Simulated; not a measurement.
Input, command and steps of a relaxation.

```yaml
crystal:
  lattice:
    - [1.7127614242, 0.9888632693, 5.1729776476]
    - [-1.7127614242, 0.9888632693, 5.1729776476]
    - [0.0, -1.9777265387, 5.1729776476]
  atoms:
    - { symbol: Ga, position: [0.75, 0.75, 0.75] }
    - { symbol: Ga, position: [0.25, 0.25, 0.25] }
    - { symbol: Pt, position: [0.0, 0.0, 0.0] }
basis:
  ecutwfc: 420
kpoints:
  mp_grid: { grid: [6, 6, 6] }
hamiltonian:
  xc: pbe
scf:
  occupations: { method: gaussian, width: 0.1 }
  lower_state_search: "off"
output:
  forces: true
  stress: true
  eigenvalues: true
relax:
  adjacent_minimum: "off"
  f_tol: 0.04
  max_steps: 70
  cell: { stress_tol: 0.4 }
```

```bash
dft run input.yaml --threads 1 --pin off --max-ram 2560MiB --backend cpu --events-out ev --progress --plain --runs-dir out
```

The calculation used DFT PBE, scalar-relativistic, plane waves, PAW.

Of 17 frames 10 are shown, positions in Å and forces in eV/Å; the SCF threshold varies from step to step. Steps run on the plane waves of an earlier cell, with a Pulay correction in the pressure. The basis is chosen afresh for the last frame, the zero of the energies, and at times for earlier ones too; energy and pressure step there, also at an unchanged geometry. Here that happened at step 12 (-25 meV/atom, 2.3 GPa); the frames before carry an error of that size. The mark taken_back stands on steps that the optimiser undid.

```xyz
3
Lattice="1.7128 0.9889 5.1730 -1.7128 0.9889 5.1730 0.0000 -1.9777 5.1730" Properties=species:S:1:pos:R:3:forces:R:3 pbc="T T T" step=1 free_energy_over_end_meV_per_atom=691.22 pressure_GPa=27.84
Ga    0.0000    0.0000   11.6392    0.0000    0.0000    3.2576
Ga    0.0000    0.0000    3.8797    0.0000    0.0000   -3.2576
Pt    0.0000    0.0000    0.0000    0.0000    0.0000    0.0000
3
Lattice="1.8267 1.0546 4.8606 -1.8267 1.0546 4.8606 0.0000 -2.1093 4.8606" Properties=species:S:1:pos:R:3:forces:R:3 pbc="T T T" step=3 free_energy_over_end_meV_per_atom=286.17 pressure_GPa=1.17
Ga    0.0000    0.0000   11.1398    0.0000    0.0000    0.1630
Ga    0.0000    0.0000    3.4420    0.0000    0.0000   -0.1630
Pt    0.0000    0.0000    0.0000    0.0000    0.0000    0.0000
3
Lattice="1.9079 1.1016 4.3559 -1.9079 1.1016 4.3559 0.0000 -2.2031 4.3559" Properties=species:S:1:pos:R:3:forces:R:3 pbc="T T T" step=5 free_energy_over_end_meV_per_atom=139.76 pressure_GPa=-0.30
Ga    0.0000    0.0000   10.0034    0.0000    0.0000    0.1082
Ga    0.0000    0.0000    3.0641    0.0000    0.0000   -0.1082
Pt    0.0000    0.0000    0.0000    0.0000    0.0000    0.0000
3
Lattice="1.9344 1.1169 4.1037 -1.9344 1.1169 4.1037 0.0000 -2.2337 4.1037" Properties=species:S:1:pos:R:3:forces:R:3 pbc="T T T" step=6 free_energy_over_end_meV_per_atom=90.73 pressure_GPa=1.25
Ga    0.0000    0.0000    9.4507    0.0000    0.0000   -0.0308
Ga    0.0000    0.0000    2.8605    0.0000    0.0000    0.0308
Pt    0.0000    0.0000    0.0000    0.0000    0.0000    0.0000
3
Lattice="2.0262 1.1698 3.6896 -2.0262 1.1698 3.6896 0.0000 -2.3397 3.6896" Properties=species:S:1:pos:R:3:forces:R:3 pbc="T T T" step=8 free_energy_over_end_meV_per_atom=65.39 pressure_GPa=0.35 taken_back
Ga    0.0000    0.0000    8.4722    0.0000    0.0000   -0.3756
Ga    0.0000    0.0000    2.5967    0.0000    0.0000    0.3756
Pt    0.0000    0.0000    0.0000    0.0000    0.0000    0.0000
3
Lattice="2.0122 1.1617 3.7678 -2.0122 1.1617 3.7678 0.0000 -2.3235 3.7678" Properties=species:S:1:pos:R:3:forces:R:3 pbc="T T T" step=10 free_energy_over_end_meV_per_atom=60.53 pressure_GPa=0.45
Ga    0.0000    0.0000    8.6235    0.0000    0.0000    0.0365
Ga    0.0000    0.0000    2.6798    0.0000    0.0000   -0.0365
Pt    0.0000    0.0000    0.0000    0.0000    0.0000    0.0000
3
Lattice="2.0159 1.1639 3.7640 -2.0159 1.1639 3.7640 0.0000 -2.3277 3.7640" Properties=species:S:1:pos:R:3:forces:R:3 pbc="T T T" step=12 free_energy_over_end_meV_per_atom=35.28 pressure_GPa=2.31
Ga    0.0000    0.0000    8.6171    0.0000    0.0000   -0.0071
Ga    0.0000    0.0000    2.6750    0.0000    0.0000    0.0071
Pt    0.0000    0.0000    0.0000    0.0000    0.0000    0.0000
3
Lattice="2.0496 1.1834 3.6778 -2.0496 1.1834 3.6778 0.0000 -2.3667 3.6778" Properties=species:S:1:pos:R:3:forces:R:3 pbc="T T T" step=13 free_energy_over_end_meV_per_atom=21.90 pressure_GPa=0.83
Ga    0.0000    0.0000    8.3983    0.0000    0.0000   -0.0798
Ga    0.0000    0.0000    2.6352    0.0000    0.0000    0.0798
Pt    0.0000    0.0000    0.0000    0.0000    0.0000    0.0000
3
Lattice="2.1324 1.2311 3.4536 -2.1324 1.2311 3.4536 0.0000 -2.4623 3.4536" Properties=species:S:1:pos:R:3:forces:R:3 pbc="T T T" step=15 free_energy_over_end_meV_per_atom=0.45 pressure_GPa=-0.24
Ga    0.0000    0.0000    7.7623    0.0000    0.0000   -0.0092
Ga    0.0000    0.0000    2.5986    0.0000    0.0000    0.0092
Pt    0.0000    0.0000    0.0000    0.0000    0.0000    0.0000
3
Lattice="2.1253 1.2271 3.4696 -2.1253 1.2271 3.4696 0.0000 -2.4541 3.4696" Properties=species:S:1:pos:R:3:forces:R:3 pbc="T T T" step=17 free_energy_over_end_meV_per_atom=0.00 pressure_GPa=-0.01
Ga    0.0000    0.0000    7.8060    0.0000    0.0000    0.0015
Ga    0.0000    0.0000    2.6028    0.0000    0.0000   -0.0015
Pt    0.0000    0.0000    0.0000    0.0000    0.0000    0.0000
```

The start puts this composition into another compound's structure type, which needn't suit it. At the end the space group is Fm-3m (tolerance 0.05 Å).

It took 43 s on 1 thread of Arm Neoverse V2 (shared host), peak memory 0.36 GiB.

The k mesh is coarse. Spin–orbit coupling is left out, which can shift energies with elements as heavy as these.